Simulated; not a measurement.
An input:

Input:
```yaml
crystal:
  lattice:
    - [1.9478245712, 1.1245770405, 7.2252986711]
    - [-1.9478245712, 1.1245770405, 7.2252986711]
    - [0.0, -2.249154081, 7.2252986711]
  atoms:
    - { symbol: Cd, position: [0.0298064956, 0.0298064956, 0.0298064956] }
    - { symbol: O, position: [0.134796955, 0.134796955, 0.134796955] }
    - { symbol: Sn, position: [0.4740685738, 0.4740685738, 0.4740685738] }
    - { symbol: Sn, position: [0.6113609757, 0.6113609757, 0.6113609757] }
kpoints:
  mp_grid: { grid: [12, 12, 12] }
basis: { xc_grid: 2 }
hamiltonian:
  xc: pbesol
  pseudopotentials: { paw: { folder: ./paw }, kind: paw }
scf:
  occupations: { method: gaussian, width: 0.05 }
relax:
  f_tol: 0.002
  max_steps: 60
  cell: { stress_tol: 0.008 }
output: { eigenvalues: true }
```

Task: How many symmetry operations and irreducible k-points will the run report?

Result: 6 operations, 189 of 1728 k-points.

Task: With a cutoff of 420 eV, how many plane waves at Γ?

Result: 1873.

It took roughly 13 core-minutes on shared server cores.

Space group R3m. The start of the workflow was typed in or built on a structure type; neither database checked (COD, Materials Project) lists it. Its standing as an ambient phase is unchecked. The cell was relaxed with PBEsol under the symmetry of its start; its stability against distortions is not shown here. Spin–orbit coupling is left out wherever it is not named.

Potentials: the earlier of the program's two PAW sets. The files were generated under PBE; for other functionals the program regenerates the frozen cores, and for LDA and PBEsol the local potential too.

The program is a plane-wave DFT code.
